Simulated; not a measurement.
Starting cell, TiAl (CsCl type):

```yaml
crystal:
  lattice:
    - [6.24901, 0.00000, 0.00000]
    - [3.12450, 3.12450, 0.00000]
    - [0.00000, 0.00000, 3.12450]
  atoms:
    - { symbol: Ti, position: [0.00000, 0.00000, 0.00000] }
    - { symbol: Ti, position: [0.50000, 0.00000, 0.00000] }
    - { symbol: Al, position: [0.00000, 0.50000, 0.50000] }
    - { symbol: Al, position: [0.50000, 0.50000, 0.50000] }
```

The atoms are displaced by Q × the pattern below (from a DFPT mode at M = (0.5, 0.5, 0.0), largest move 1; Q in Å), at fixed cell. (q is in reciprocal vectors of the primitive cell; the cell shown is doubled to hold the pattern.)

```
atom      x      y       z
----  -----  -----  ------
Al3   0.000  0.000  -1.000
Al4   0.000  0.000   1.000
```

Atoms not listed stay in place.

All values below come from LDA (plane waves to 420 eV, PAW, scalar-relativistic). k mesh 15×15×15 (Γ-centred), Fermi-Dirac smearing 0.05 eV. Energies are smeared free energies. With partly filled bands, energies and forces of such displacements shift with the k mesh and the smearing. This structure of TiAl comes from the Materials Project and wasn't matched to a measured cell, so whether it has been observed is unchecked; the measured ambient cells at hand have space group No. 123. TiAl is run without spin polarisation. TiAl was relaxed with its symmetry unable to fall. ΔE is measured from the undisplaced structure.

```tsv
Q (Å)	ΔE (meV/cell)
-0.100	82
-0.067	37
-0.033	9
0.000	0
0.033	9
0.067	37
0.100	82
```

**Question.** Which DFPT wavenumber at M = (0.5, 0.5, 0.0) belongs to this mode?
A) 216 cm⁻¹
B) 351 cm⁻¹
C) 289 cm⁻¹

**Answer.** C, 289 cm⁻¹. The curvature of the scan gives 289 cm⁻¹

(A displaced cell: forces are minus the slopes of the energy, force constants its curvatures, and phonons follow from these.)
